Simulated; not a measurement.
A relaxed structure of C. Space group P6₃/mmc (No. 194). Calculation: PBE (plane waves to 420 eV, PAW, scalar-relativistic).

```cif
data_C2
_chemical_formula_sum 'C2'
_space_group_name_H-M_alt 'P 1'
_space_group_IT_number 1
_cell_length_a 2.49479
_cell_length_b 2.49479
_cell_length_c 2.24921
_cell_angle_alpha 90.000
_cell_angle_beta 90.000
_cell_angle_gamma 120.000
loop_
_space_group_symop_operation_xyz
  'x, y, z'
loop_
_atom_site_label
_atom_site_type_symbol
_atom_site_fract_x
_atom_site_fract_y
_atom_site_fract_z
_atom_site_occupancy
C1 C 0.33333 0.66667 0.25000 1
C2 C 0.66667 0.33333 0.75000 1
```

Volume per atom: 6.06 Å³
Band gap: no gap (metallic)
Density of states at the Fermi level: about 0.30 states/eV/atom (0.05 eV Fermi–Dirac broadening, 21×21×20 k-mesh)
Shortest distances: C–C 1.83 Å
k-mesh: 21×21×20

No spin polarisation in the result.

The run could not lose the symmetry of its start: the end is stationary, and may be a saddle point rather than a minimum.

All atoms sit on sites fixed by symmetry, so only the cell could relax.

The relaxed structure here is a generated cell of C: the first start was made by placing the elements on the sites of a structure type, and the end was not matched to a known phase here, so it may be hypothetical. A known form of C has the same space group but another cell.
